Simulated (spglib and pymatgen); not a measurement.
TiTe$_{2}$ structure problem

The cell below is in an arbitrary setting: basis, origin, orientation and order of atoms are not standard.

```yaml
crystal:
  lattice:
    - [3.82421, 0.00000, -6.71825]
    - [1.91210, -3.31186, 0.00000]
    - [-1.91210, -3.31186, 0.00000]
  atoms:
    - { symbol: Te, position: [0.32761, 0.24368, 0.68804] }
    - { symbol: Te, position: [0.82727, 0.07736, 0.52103] }
    - { symbol: Ti, position: [0.07744, 0.16052, 0.10454] }
```

What is the symmetry of this crystal? Give space group, standard cell and sites.

Trigonal, point group -3m, Pearson symbol hP3; the primitive cell holds 3 atoms. Sites, in one of the equivalent choices of origin:

Space group P-3m1 (No. 164); a = 3.8242 Å, b = 3.8242 Å, c = 6.7183 Å, α = 90.00°, β = 90.00°, γ = 120.00°

| atom | site | symmetry | x | y | z |
|---|---|---|---|---|---|
| Ti | 1a | -3m. | 0.0000 | 0.0000 | 0.0000 |
| Te | 2d | 3m. | 0.3333 | 0.6667 | 0.2502 |

The structure is the DFT-relaxed one (GGA, GGA+U or r2SCAN) of Materials Project entry mp-1907. (spglib and pymatgen; tolerance 0.01 Å.)
